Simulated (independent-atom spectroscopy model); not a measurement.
Calculated for a thin film: kinematic factor at the mean atomic weight, Rutherford cross section in the laboratory frame with L'Ecuyer screening, area = atoms × cross section. Energy loss, isotope splitting and nuclear resonances are left out, resolution is ideal, and atoms about as light as the ion give no peak. Conditions: 2 MeV ⁴He ions, scattering angle 160°.

Question: Which composition gives this spectrum?

```tsv
energy (keV)	relative intensity
1514	7.0
1687	100.0
1760	54.1
```

In this model the signal per atom, relative to the largest, is 0.259 for the peak at 1514, 0.616 for the peak at 1687, 1.00 for the peak at 1760.

A. Zr₁₂Fe₂Sb₃
B. Zr₆FeSb₂
C. Zr₁₂Fe₂Sb
D. Zr₅FeSb₃

Answer: B. Assignments: 1514 Fe, 1687 Zr, 1760 Sb. Intensity over signal per atom gives Fe 7.0/0.259 ≈ 27, Zr 100.0/0.616 ≈ 160, Sb 54.1/1.00 ≈ 54, in the ratio 1 : 6 : 2.
